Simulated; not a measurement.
**Data sheet: Ge2BN (DFT)**

Ge2BN:
```xyz
4
Lattice="1.6743 0.9667 5.5036 -1.6743 0.9667 5.5036 0.0000 -1.9333 5.5036" Properties=species:S:1:pos:R:3 pbc="T T T"
B      0.0000     0.0000    16.2806
N      0.0000     0.0000    14.7117
Ge     0.0000     0.0000     8.4349
Ge     0.0000     0.0000     5.9767
```

Space group R3m (No. 160); conventional cell a = 3.3486 Å, b = 3.3486 Å, c = 16.5107 Å, α = 90.00°, β = 90.00°, γ = 120.00°.

Method: PBE+D3(BJ) (plane waves, PAW). Geometry: relaxed at this level of theory. Other levels are named where they apply.

### Cell and energy

| Quantity | Result |
|---|---|
| Volume per atom | 13.36 Å³ |
| Density | 5.28 g/cm³ |
| Formation energy from the elements (no fitted shifts) | 0.25 eV/atom |

### Electronic structure

| Item | Result |
|---|---|
| Electronic character | metallic (no gap) |
| Density of states at the Fermi level | 0.23 states/eV per atom (mean over ±0.08 eV) |

### Mechanics

| Item | Result |
|---|---|
| Bulk modulus (Birch–Murnaghan fit) | 109 GPa |
| Pressure derivative B′ | 5.1 |

The start of the workflow was typed in or built on a structure type; neither database checked (COD, Materials Project) lists it. Whether it is the stable phase at ambient conditions was not checked. The PBE+D3(BJ) relaxation kept the symmetry of its start; whether a distortion lowers the energy is not shown. Its formation energy is positive at this level, so the cell may be metastable or incomplete. The references are the lowest solids computed at this level, not always the standard phases (solids in place of the gases). Spin–orbit coupling is left out wherever it is not named.

Potentials: the earlier of the program's two PAW sets.
